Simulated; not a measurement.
# Property card for TiO2

TiO₂:
```
TiO2
1.0
    4.78107     0.00000     0.00000
    0.00000     4.86155     0.00000
   -0.87474     0.00000     4.92557
Ti O
4 8
Cartesian
  0.70782   2.16325   3.51514
  3.19851   2.69830   1.41043
  2.76114   4.59403   3.87322
  1.14519   0.26752   1.05235
  1.27415   3.60440   4.77443
  2.63218   1.25715   0.15114
  2.19481   1.17363   2.61393
  1.71152   3.68793   2.31164
  0.00827   1.59375   1.70797
  3.89806   3.26780   3.21760
  4.33543   4.02453   0.75482
 -0.42910   0.83703   4.17075
```

Space group P2_1/c (No. 14); conventional cell a = 4.7811 Å, b = 4.8616 Å, c = 5.0026 Å, α = γ = 90.00°, β = 100.07°.

Method: PBEsol (plane waves, PAW). The cell and atoms are relaxed at this level. Other levels are named where they apply.

Cell and energy:

- Volume per atom: 9.54 Å³
- Density: 4.63 g/cm³
- Formation energy from the elements (no fitted shifts): -3.06 eV/atom

Electronic structure:

* **Band gap**: 2.25 eV (indirect)
* **Valence-band maximum**: off the standard path, at k = (-0.026, 0.000, 0.052) in fractions of the reciprocal vectors
* **Conduction-band minimum**: at Y2 (k = 0.500, 0.000, 0.000 in fractions of the reciprocal vectors)
* **Smallest direct gap on the standard path**: 2.35 eV
* **Electron effective mass**: 1.2, 1.5, 6.7 mₑ (principal values)
* **Hole effective mass**: 0.54, 1.7, 3.2 mₑ (principal values)
* **HSE06 gap on the PBEsol cell**: 3.79 eV

Mechanics:

Elastic constants (relaxed ions, GPa): C11 = 353, C22 = 406, C33 = 309, C12 = 143, C13 = 84.5, C23 = 141, C44 = 69.5, C55 = 101, C66 = 132, C15 = 56.6, C25 = 3.9, C35 = -10.8, C46 = 0.5
Mechanical stability: stable (all eigenvalues of C positive)
Hill bulk and shear moduli: 196 and 102 GPa
Young's modulus: 261 GPa
Poisson's ratio: 0.28
Debye temperature from the elastic constants: 734 K

Dielectric response:

* **Electronic dielectric constant ε∞ (DFPT)**: 7.70 (xx), 8.07 (yy), 7.14 (zz)
* **Static dielectric constant ε0 (ions relaxed, cell fixed)**: 30.9 (xx), 30.0 (yy), 21.0 (zz)
* **Born charges (a third of the trace)**: Ti +5.46, O -2.84 to -2.62 e

Phonons:

* **Highest zone-centre frequency (without LO–TO term)**: 780 cm⁻¹
* **Zone-centre stability**: no imaginary mode at Γ

The workflow started from a Materials Project entry (that database holds measured and hypothetical structures alike); the Crystallography Open Database files this formula in space group No. 14, but the cells were not matched. It is not the phase usual at ambient conditions (space group No. 61, 136, 141). The PBEsol relaxation kept the symmetry of its start. The run is not spin-polarised. The references are the lowest solids computed at this level, not always the standard phases (solids in place of the gases).

Potentials: the earlier of the program's two PAW sets. The files were generated under PBE; for other functionals the program regenerates the frozen cores, and for LDA and PBEsol the local potential too.
